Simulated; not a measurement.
Monolayer C2N (holey C2N-type, P6/mmm in the vacuum cell, 18 atoms) under equal strain ε along x and y, atoms relaxed, the unnamed program at the PBE level (PAW). Strained cells keep size and symmetry, so buckling is not allowed; words on stability below refer to the unstrained layer.

```tsv
ε (%)	tension xx (N/m)	gap on the k-mesh (eV)
-4	-9.69	1.53
-2	-4.44	1.65
0	0.00	1.71
2	?	?
4	6.79	1.61
```

Task: Fit the shown tensions and predict the withheld one.

Result: A parabola gives σ = 0.02 + 205.8ε + (-916)ε² N/m, whose slope estimates C11 + C12. At ε = 0.02 that is 3.77 N/m. The run itself gave 3.72 N/m.

Task: Do the same for the gap, with a straight line.

Result: E_g = 1.63 + (0.77)ε eV gives 1.65 eV. The run gave 1.71 eV, so a line does not hold over the range.

The layer was typed in or built on a layer type; whether it exists free-standing was not checked. It is flat by the symmetry kept. The PBE relaxation kept the symmetry of its start; whether a distortion lowers the energy is not shown.

Potentials: the later of the program's two PAW sets.
